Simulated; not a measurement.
# PaBr2, relaxed from a CaCl2-type start to space group P4_2/mnm (read at 0.02 Å)

The computed numbers are results of PBE, scalar-relativistic (collinear spin) in a plane-wave PAW code at 420 eV, 4×4×8 k-mesh, Gaussian smearing of 0.05 eV; PAW files: the program's generated set soft_2.

```
CELL_PARAMETERS angstrom
7.67391 0.00000 -0.00076
0.00000 7.67566 0.00000
0.00036 0.00000 3.55389
ATOMIC_POSITIONS crystal
Pa 0.00000 0.00000 0.00000
Pa 0.50000 0.50000 0.50000
Br 0.27730 0.27748 0.00000
Br 0.77730 0.22252 0.50000
Br 0.22270 0.77748 0.50000
Br 0.72270 0.72252 0.00000
```

The start was a prototype's sites filled with these elements, not a measured cell.

Magnetic state: ferromagnetic, site spin moments Pa 1.58 μB.

At this volume the pressure is -1.0 GPa; it isn't quite the equilibrium of this level of theory.

The cell has space group P4_2/mnm (read at 0.01 Å). In it the stress is -1.04, -1.04, -1.03, 0.00, 0.00, 0.00 GPa and the largest force component 0.003 eV/Å. Each change below starts from this cell, without further relaxation. Stress is in GPa, positive in compression, in the order xx, yy, zz, yz, xz, xy; energies are counted from the cell above and are free energies with the smearing's entropy, which match forces and stress in a metal.

Q: What happens when atom 4 (Br) is moved by 0.12 Å along y?

A: The energy changes by 21.0 meV per cell, and the force on it along the shift is -0.345 eV/Å (−F/u = 2.87 eV/Å²). Stress: -1.02, -1.08, -1.25, 0.00, 0.00, -0.02. Spin moments: Pa 1.60, 1.53 μB.
```
atom  Fx (eV/Å)      Fy     Fz
 Pa1     -0.155   0.175  0.000
 Pa2     -0.106   0.107  0.000
 Br3      0.012   0.010  0.000
 Br4      0.286  -0.345  0.000
 Br5     -0.023   0.020  0.000
 Br6     -0.014   0.033  0.000
```
In a harmonic crystal the energy would rise by −½F·u = ½ × 2.87 × 0.12² eV = 20.7 meV, which matches.

Q: What happens when atom 3 (Br) is moved by 0.02 Å along z?

A: The energy changes by 0.5 meV per cell, and the force on it along the shift is -0.0465 eV/Å (−F/u = 2.33 eV/Å²). Stress: -1.04, -1.04, -1.03, 0.05, 0.05, 0.00.
```tsv
atom	Fx (eV/Å)	Fy	Fz
Pa1	0.000	0.000	0.006
Pa2	0.001	0.001	0.037
Br3	0.002	0.002	-0.047
Br4	0.003	-0.003	0.001
Br5	-0.003	0.003	0.001
Br6	-0.003	-0.003	0.002
```

Q: What stress follows from an engineering strain of -1 % in yz, atoms carried along?

A: -1.03, -1.03, -1.03, 0.23, 0.00, 0.00 GPa; the energy changes by 1.5 meV per cell.
| atom | Fx (eV/Å) | Fy | Fz |
| --- | --- | --- | --- |
| Pa1 | 0.000 | 0.000 | 0.000 |
| Pa2 | 0.000 | 0.000 | 0.000 |
| Br3 | 0.002 | 0.002 | -0.032 |
| Br4 | 0.002 | -0.002 | 0.032 |
| Br5 | -0.002 | 0.002 | -0.032 |
| Br6 | -0.002 | -0.002 | 0.032 |
The change of the stress over the strain gives a clamped-atom stiffness of about 23 GPa for this component.
In a harmonic crystal the energy would rise by V(½Cε² − σ₀ε), with σ₀ the stress of the unstrained cell, = 1.5 meV, which matches.

Q: What stress follows from an engineering strain of -1 % in yy, atoms carried along?

A: -0.67, -0.56, -0.87, 0.00, 0.00, 0.00 GPa; the energy changes by -10.5 meV per cell.
The change of the stress over the strain gives a clamped-atom stiffness of about 48 GPa for this component, a secant value that lies under the elastic constant in tension and over it in compression, by several per cent for each per cent of strain.

Without a U or exact exchange the f states pile up at the Fermi level, so the metal found here may be the functional's error. Scalar-relativistic only: spin–orbit splittings of the heavy atoms' levels are missing. The run wasn't fully tested for a lower electronic state. Site moments are of spin, integrated over atomic spheres. The moments were started parallel, and the real magnetic order may be another.

Run times: 5 timed runs behind this (inputs of 6 atoms) needed 25 to 77 s of wall time each (median 42 s), on 4 threads (processor not recorded). The program was a development build.
